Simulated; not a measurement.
A run. Input:

Input:
```yaml
crystal:
  lattice:
    - [2.9687232136, 0.0, 0.0]
    - [-1.4843616068, 2.5709897198, 0.0]
    - [0.0, 0.0, 5.4686339924]
  atoms:
    - { symbol: Cd, position: [0.3333333333, 0.6666666667, 0.75] }
    - { symbol: Cd, position: [0.6666666667, 0.3333333333, 0.25] }
kpoints:
  mp_grid: { grid: [16, 16, 8] }
  band_path:
    path:
      - [[0.0, 0.0, 0.0], [0.5, 0.0, 0.0], [0.3333333333, 0.3333333333, 0.0], [0.0, 0.0, 0.0], [0.0, 0.0, 0.5], [0.5, 0.0, 0.5], [0.3333333333, 0.3333333333, 0.5], [0.0, 0.0, 0.5]]  # Γ-M-K-Γ-A-L-H-A
      - [[0.5, 0.0, 0.5], [0.5, 0.0, 0.0]]  # L-M
      - [[0.3333333333, 0.3333333333, 0.5], [0.3333333333, 0.3333333333, 0.0]]  # H-K
    npoints: 12
basis: { xc_grid: 2 }
hamiltonian:
  xc: pbesol
  pseudopotentials: { kind: paw }
scf:
  n_extra_bands: 8
  convergence: { dr2_threshold: 0.0000000001 }
  occupations: { method: gaussian, width: 0.1 }
checkpoint: { write: metal.run }
output:
  forces: true
  stress: true
  eigenvalues: true
  cutoff_correction: 700 eV
  dos:
    e_range: [-15.0, 12.0]
    de: 0.05
    nscf_kmesh: { grid: [24, 24, 12] }
    projected: { site_lists: { cell: [Cd] } }
```

Output (shortened):

```
Pseudopotential: Cd, paw, valence charge 20
Functional definition: PBEsol
Crystal: 2 atoms, lattice volume = 41.740 Å³
Basis set: ecut = 420 eV, 799 PW (Γ), exchange–correlation on 40×40×80 points (8 copies of the dense FFT grid, shifted against one another)
Bands: 28, of which v1, the nominal top of the filled ones, is band 20 counted from 1 (19 counted from 0)
Symmetry: 24 space group operations
Space group: P63/mmc (ITA 194), of the structure as read, at distance tolerance 3.5e-5 Å
k-points: 150 of 2048
SCF iter   1: F=—  HF=-16368.135582 eV  |F-HF|=—  |Δ(HF+E_count)|=         —  Δρ=6.13e-3  dr2=1.37e-2  ethr=1.77e-3  ⟨swp⟩=5.6  Hψ=17333  notcnv=0  defer=70
preconditioner: auto → Kerker (q_TF=auto, 2.709 Å⁻¹)
SCF iter   2: F=—  HF=-16368.131789 eV  |F-HF|=—  |Δ(HF+E_count)|=   3.79e-3  Δρ=1.86e-3  dr2=1.66e-3  ethr=3.43e-5  ⟨swp⟩=2.8  Hψ=8031  notcnv=0  defer=82
SCF iter   3: F=—  HF=-16368.131234 eV  |F-HF|=—  |Δ(HF+E_count)|=   5.55e-4  Δρ=6.70e-4  dr2=1.76e-4  ethr=4.15e-6  ⟨swp⟩=2.1  Hψ=5167  notcnv=0  defer=82
SCF iter   4: F=—  HF=-16368.131183 eV  |F-HF|=—  |Δ(HF+E_count)|=   5.07e-5  Δρ=1.42e-4  dr2=7.06e-6  ethr=4.40e-7  ⟨swp⟩=2.4  Hψ=5979  notcnv=0  defer=82
SCF iter   5: F=—  HF=-16368.131188 eV  |F-HF|=—  |Δ(HF+E_count)|=   5.15e-6  Δρ=3.15e-5  dr2=4.19e-7  ethr=1.76e-8  ⟨swp⟩=2.1  Hψ=6851  notcnv=0  defer=82
SCF iter   6: F=—  HF=-16368.131189 eV  |F-HF|=—  |Δ(HF+E_count)|=   5.92e-7  Δρ=4.64e-6  dr2=8.81e-9  ethr=1.05e-9  ⟨swp⟩=2.2  Hψ=5577  notcnv=0  defer=82
SCF iter   7: F=—  HF=-16368.131189 eV  |F-HF|=—  |Δ(HF+E_count)|=  4.58e-10  Δρ=1.41e-6  dr2=7.78e-10  ethr=2.20e-11  ⟨swp⟩=1.1  Hψ=3860  notcnv=0  defer=82
SCF iter   8: F=-16368.131189 eV  HF=-16368.131189 eV  |F-HF|=3.64e-12  |Δ(HF+E_count)|=  4.37e-11  Δρ=2.31e-7  dr2=2.10e-11  ethr=1.00e-12  ⟨swp⟩=8.0  Hψ=17982  notcnv=0
SCF 1 converged in 8 iterations: F = -16368.131189 eV  dr2 = 2.10e-11
NSCF: frozen V_eff on 111 k-points
NSCF: frozen V_eff on 427 k-points
SCF converged after 8 iterations
Free energy (F): -16368.131189 eV
Harris-Foulkes:  -16368.131189 eV  (|F-HF|=3.64e-12)
Internal energy: -16368.129700 eV  (E = F + TS)
E sigma→0 (E₀):  -16368.130445 eV
Entropy (-TS):   -0.001489 eV (-0.744 meV/atom)
Estimated correction to a cutoff of 700 eV: -0.002972 eV
Fermi energy:    15.231001 eV
--- Per-component energies (eV) ---
  E_band       = -769.733748
  E_kinetic    = 1009.944166
  E_local      = -5755.843752  (includes V_loc(G=0)·N_el)
  E_nonlocal   = 70.279764
  E_hartree    = 2712.232485
  E_xc         = -352.103451
  E_vxc        = -443.677969  (∫ρ·V_xc dr)
  E_paw        = -8024.915722  (= ΣΔE_a)
  E_vpaw       = -1074.901269  (= ΣTr[D̂ρ^β])
  E_aug_tail   = 0.000026  (compensation charges beyond the density's cutoff)
  E_ewald      = -6028.407136
  E_core_change = 0.683919  (= ΣΔE_core)
  E_smearing   = -0.001489  (= −TS)
  E_closure    =  0.000000  (closes the sum)
  Σ components = -16368.131189   (vs F -16368.131189, Δ=0.00e0)
  [band-id]    e_kinetic+e_local+e_nonlocal+2·e_hartree+e_vxc+e_vpaw+e_augmentation_tail = -769.734064   (vs E_band -769.733748, Δ=-3.16e-4)
--- Forces (eV/Å), atoms counted from 1 ---
  atom   1  Cd     0.00000000     0.00000000     0.00000000
  atom   2  Cd     0.00000000     0.00000000     0.00000000
  max |Σ_I F_I| component: 9.25e-18 eV/Å
--- Stress (GPa, compression-positive) ---
       -0.000402       0.000000       0.000000
        0.000000      -0.000402       0.000000
        0.000000       0.000000       0.000214
  P = ⅓ Tr σ = -0.0002 GPa (-0.002 kbar)
--- Band table (eV; the first three rows and the last of 150) ---
  k-point 0: bands = ["-87.8407", "-87.8391", "-48.9321", "-48.9064", "-48.8921", "-48.8921", "-48.8892", "-48.8892", "5.2179", "5.5404", "5.9059", "5.9059", "5.9687", "5.9687", "6.0372", "6.4272", "6.4272", "6.7348", "6.7348", "12.0265", "12.4188", …
  k-point 1: bands = ["-87.8407", "-87.8392", "-48.9311", "-48.9074", "-48.8920", "-48.8920", "-48.8893", "-48.8893", "5.2301", "5.5286", "5.9040", "5.9040", "5.9632", "5.9632", "6.1364", "6.4433", "6.4433", "6.7264", "6.7264", "10.7992", "13.8052", …
  k-point 2: bands = ["-87.8405", "-87.8394", "-48.9283", "-48.9102", "-48.8917", "-48.8917", "-48.8896", "-48.8896", "5.2648", "5.4940", "5.9014", "5.9014", "5.9486", "5.9486", "6.4346", "6.4864", "6.4864", "6.7012", "6.7012", "9.5638", "15.5162", "23.4232", …
  k-point 149: bands = ["-87.8351", "-87.8351", "-48.9338", "-48.9338", "-48.9269", "-48.9269", "-48.9106", "-48.9106", "5.6665", "5.6665", "5.8821", "5.8821", "6.0821", "6.0821", "6.2814", "6.2814", "6.7354", "6.7354", "15.4410", "15.4410", "16.9795", …
```

Cost: very roughly 30 core-seconds on shared cores.

Space group P6_3/mmc (hcp (Mg type)). The cell was relaxed with PBEsol under the symmetry of its start. Spin–orbit coupling is left out wherever it is not named.

Potentials: the later of the program's two PAW sets.

The program is a plane-wave DFT code.
